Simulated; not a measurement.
ZnO with Sn replacing Zn: 119Sn Mössbauer parameters

Cell: a supercell of ZnO (wurtzite type, P6_3mc) built from a COD entry, with the ions relaxed around the defect (PBE).

```
Sn Zn O
1.0
     6.49862    0.00000    0.00000
    -4.87396    8.44195    0.00000
     0.00000    0.00000   10.41142
Sn Zn O
1 23 24
Direct
  0.15060 0.23294 0.25786
  0.16762 0.22153 0.74488
  0.16690 0.55683 0.24940
  0.16477 0.55608 0.74845
  0.16870 0.89147 0.24999
  0.16614 0.88576 0.75230
  0.66169 0.22174 0.24959
  0.66966 0.22479 0.75086
  0.67907 0.56202 0.24973
  0.67429 0.55714 0.74798
  0.65587 0.88088 0.25006
  0.66363 0.88374 0.74833
  0.33148 0.11221 0.99426
  0.34173 0.10444 0.50832
  0.33803 0.44867 0.98652
  0.34148 0.44948 0.50638
  0.33271 0.77746 0.00034
  0.33296 0.77523 0.49897
  0.82661 0.10770 0.98787
  0.82776 0.10615 0.50660
  0.83493 0.44539 0.00060
  0.83461 0.44186 0.49698
  0.83312 0.77752 0.00029
  0.83705 0.77817 0.49871
  0.32724 0.11463 0.18777
  0.33585 0.10813 0.69710
  0.35790 0.46794 0.17602
  0.33786 0.44757 0.69540
  0.32553 0.77664 0.19016
  0.33222 0.77691 0.68832
  0.79649 0.09570 0.17720
  0.82894 0.10816 0.69559
  0.83357 0.44355 0.19091
  0.83445 0.44346 0.68652
  0.83848 0.78249 0.19028
  0.83678 0.77829 0.68812
  0.17288 0.21885 0.46920
  0.16395 0.22308 0.93744
  0.16957 0.55354 0.43968
  0.16407 0.55728 0.93764
  0.16977 0.88802 0.43952
  0.16661 0.88907 0.94196
  0.66765 0.21837 0.43975
  0.66496 0.22504 0.94007
  0.66970 0.55531 0.43965
  0.67459 0.55789 0.93706
  0.66705 0.88736 0.44004
  0.66248 0.88353 0.93749
```

Sites (sets of like atoms) are named by element and the number of their first atom in this list.

Computed with an electronic-structure code: DFT, PBE, plane waves and PAW, scalar-relativistic, 420 eV cutoff, Γ-centred 3×2×2 k-points, Fermi–Dirac smearing 0.01 eV.

Isomer shifts (against SnO₂) follow from the electron density at the nucleus, δ = α(ρ − ρ₀), with α = 0.099 mm s⁻¹ a₀³ and ρ₀ = 183191.44 a₀⁻³ from a line fitted to 8 measured compounds at this level of theory (rms miss 0.12 mm/s). ΔE_Q = ½eQV_zz(1 + η²/3)^½ with Q = -0.132 b for the 23.9 keV state.

(1) What would the 119Sn spectrum's parameters be?

Results:

(1) 

```csv
site,atoms,first shell,ρ − ρ₀ (a₀⁻³),δ (mm/s),ΔE_Q (mm/s),η
Sn,1,4 O at 2.12–2.21 Å; also 1 O at 3.34 Å,28.0,2.77,-0.14,0.26
```

The shift of Sn is typical of Sn(II).

The defect repeats with the cell of 48 atoms, so it feels its images: sites between two images don't show the values beside a lone defect, and zeros or small values of η there can come from the images' arrangement. Without spin–orbit coupling (the program notes it for Sn) the gradients can shift by some per cent, and by up to a factor of two, as the program warns. The cell keeps the host's lattice, where the PBE pressure is 8 GPa.

Run time: a run of the calculation behind this (48 atoms in its input) took 2 min (wall time) on 4 threads of Intel Xeon 6975P-C (Granite Rapids), with a peak memory of 3.9 GiB. Command: `dft run input.yaml --threads 4 --pin off --max-ram 8192MiB --backend cpu --events-out ev --progress --plain --runs-dir out`. The machine was shared with other jobs. The program was a development build.
